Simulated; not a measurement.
MgCu₂SiS₄ in space group Pmn2_1 (No. 31; Pearson symbol oP16) at seven volumes, plane-wave PAW PBEsol, shape and atoms relaxed at each. One row is withheld.

```csv
V (Å³/atom),P (GPa),gap on the k-mesh (eV)
16.641,9.63,2.11
17.189,?,?
17.738,2.71,1.88
18.287,0.00,1.73
18.835,-2.28,1.58
19.384,-4.20,1.43
19.932,-5.81,1.30
```

### Question
Fit the shown pressures and predict the withheld one.

### Answer
P = (3/2)B₀(x^(7/2) − x^(5/2))[1 + (3/4)(B′ − 4)(x − 1)] with x = (V₀/V)^(2/3). Least squares on the six rows gives V₀ = 18.288 Å³/atom, B₀ = 82.3 GPa, B′ = 4.57. At V = 17.189, x = 1.0422 and P = 5.88 GPa. The run itself gave 5.88 GPa.

### Question
Do the same for the gap.

### Answer
A parabola in y = ln(V/V₀) gives E_g = 1.73 + (-4.6)y + (-6)y² eV; at y = -0.0620 that is 1.99 eV. The run gave 2.04 eV, so one smooth curve does not hold; the edges may move to other bands or points.

The first step of the workflow began from a Materials Project structure, measured or hypothetical; the Crystallography Open Database files this formula in space group No. 31, but the cells were not matched. Whether it is the stable phase at ambient conditions was not checked. Symmetry was held in the PBEsol relaxation; whether a distortion lowers the energy is not shown. No spin polarisation was allowed.

Potentials: the later of the program's two PAW sets.
